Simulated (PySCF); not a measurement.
## F4V+ (SMILES [F][V+]([F])([F])[F]): values from several kinds of calculation

**Molecular properties.** Highest occupied level: -22.53 eV (M06-2X/def2-TZVP, PySCF) [1]. Highest occupied level: -18.23 eV (PBE/def2-TZVP, PySCF) [1]. Highest occupied level: -20.39 eV (PBE0/def2-TZVP, PySCF) [2]. Mean static polarisability: 28.3 bohr³ (M06-2X/def2-TZVP, PySCF) [1]. Mean static polarisability: 29.9 bohr³ (PBE/def2-TZVP, PySCF) [1]. Mean static polarisability: 28.4 bohr³ (PBE0/def2-TZVP, PySCF) [2]. Orbital gap: 11.15 eV (M06-2X/def2-TZVP, PySCF) [1]. Orbital gap: 5.12 eV (PBE/def2-TZVP, PySCF) [1]. Orbital gap: 8.04 eV (PBE0/def2-TZVP, PySCF) [2].

[1] gas phase, geometry B3LYP-D3(BJ)/def2-SVP. [2] gas phase, geometry PBE0-D3(BJ)/def2-SVP.

Read each number with its level of theory.
